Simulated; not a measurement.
Li6SI2O (Fm-3m), relaxed with r²SCAN (plane waves, PAW): a = 8.8244 Å, b = 8.8244 Å, c = 8.8244 Å, α = 90.00°, β = 90.00°, γ = 90.00°.

| Item | Value |
|---|---|
| gap (eV) | 4.21 |
| ΔH_f (eV/atom) | -1.52 |
| B₀ by P(V) fit (GPa) | 37.1 |
| electron conductivity mass (mₑ) | 0.35 |

Problem. The same phase is relaxed and computed with PBE in the same code. What are the cell and these values now?

Solution. a = 8.850 Å, b = 8.850 Å, c = 8.850 Å, α = 90.00°, β = 90.00°, γ = 90.00°.

gap (eV): 3.57
ΔH_f (eV/atom): -1.39
B₀ by P(V) fit (GPa): 35.2
electron conductivity mass (mₑ): 0.34

Typed or built starts, not in the databases checked: Li6SI2O, Fm-3m (Li on 24e, I on 8c, S on 4a, O on 4b). All cells were relaxed under the symmetry of their starts (and spin orders); stability against distortions was not tested throughout. Spin–orbit coupling is left out wherever it is not named.

Potentials: the later of the program's two PAW sets.

The program is a plane-wave DFT code.

Formation energies count from the lowest solids of the elements computed at the same level, not from gases.
